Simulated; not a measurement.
## SiO2: computed property card

SiO₂:
```
CELL_PARAMETERS angstrom
      5.03055     0.00000     0.00000
      0.00000     5.03055     0.00000
      0.00000     0.00000     7.01403
ATOMIC_POSITIONS crystal
  Si 0.20231 0.20231 0.00000
  Si 0.29769 0.70231 0.75000
  Si 0.79769 0.79769 0.50000
  Si 0.70231 0.29769 0.25000
  O  0.60113 0.73974 0.67794
  O  0.76026 0.10113 0.42794
  O  0.39887 0.26026 0.17794
  O  0.23974 0.89887 0.92794
  O  0.10113 0.76026 0.57206
  O  0.26026 0.39887 0.82206
  O  0.89887 0.23974 0.07206
  O  0.73974 0.60113 0.32206
```

Space group P4_32_12 (No. 96); conventional cell a = b = 5.0306 Å, c = 7.0140 Å, α = β = γ = 90.00°.

Method: PBEsol in a plane-wave PAW code. Geometry: relaxed at this level of theory. Other levels are named where they apply.

Cell and energy:

```
Quantity                                                       Value
-----------------------------------------------------  -------------
Volume per atom                                             14.79 Å³
Density                                                   2.25 g/cm³
Formation energy from the elements (no fitted shifts)  -2.81 eV/atom
```

Electronic structure:

```
Property                                   Result
----------------------------  -------------------
Band gap                         5.57 eV (direct)
Valence-band maximum                         at Γ
Conduction-band minimum                      at Γ
Electron effective mass       0.54 mₑ (isotropic)
Hole effective mass              1.6 along z (mₑ)
HSE06 gap on the PBEsol cell              7.40 eV
```

Mechanics:

```
Item                                                                                                          Value
--------------------------------------------  ---------------------------------------------------------------------
Bulk modulus (Birch–Murnaghan fit)                                                                         13.1 GPa
Pressure derivative B′                                                                                          3.2
Elastic constants (relaxed ions, GPa)         C11 = 52.3, C12 = 3.0, C13 = -8.1, C33 = 43.8, C44 = 70.5, C66 = 26.1
Mechanical stability                                                         stable (all eigenvalues of C positive)
Hill bulk and shear moduli                                                                        13.3 and 39.6 GPa
Young's modulus                                                                                            59.7 GPa
Poisson's ratio                                                                                               -0.25
Debye temperature from the elastic constants                                                                  544 K
```

Dielectric response:

```
Property                                                      Value
----------------------------------------  -------------------------
Electronic dielectric constant ε∞ (DFPT)  2.28 (xx = yy), 2.26 (zz)
Born charges (a third of the trace)             Si +3.34, O -1.67 e
```

The first step of the workflow began from a Materials Project structure, measured or hypothetical; the Crystallography Open Database files this formula in space group No. 96, but the cells were not matched. It is not the phase usual at ambient conditions (space group No. 92, 152, 154). The PBEsol relaxation kept the symmetry of its start; whether a distortion lowers the energy is not shown. The references are the lowest solids computed at this level, not always the standard phases (solids in place of the gases).

Potentials: the later of the program's two PAW sets.
